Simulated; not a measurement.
ZrO2 (Pnma), relaxed with LDA (plane waves, PAW): a = 7.580 Å, b = 3.399 Å, c = 5.349 Å, α = β = γ = 90.00°.

| Property | Result |
|---|---|
| gap (eV) | 4.17 |
| ΔH_f (eV/atom) | -3.60 |
| B₀ by P(V) fit (GPa) | 173 |
| electron conductivity mass (mₑ) | 1.6 |

**Question.** The same phase is relaxed and computed with r²SCAN in the same code. What are the cell and these values now?

**Answer.** a = 7.6746 Å, b = 3.4467 Å, c = 5.4185 Å, α = 90.00°, β = 90.00°, γ = 90.00°.

* **gap (eV)**: 4.68
* **ΔH_f (eV/atom)**: -3.69
* **B₀ by P(V) fit (GPa)**: 166
* **electron conductivity mass (mₑ)**: 1.7

Not the usual ambient phase: ZrO2, Pnma (Zr on 4c, O on 4c, O on 4c). All cells were relaxed under the symmetry of their starts (and spin orders); stability against distortions was not tested throughout. Rows with no word on spin ran without spin polarisation. Scalar-relativistic: spin–orbit coupling is off unless named, which matters more the heavier the elements.

Potentials: the later of the program's two PAW sets.

The program is a plane-wave DFT code.

Formation energies count from the lowest solids of the elements computed at the same level, not from gases.
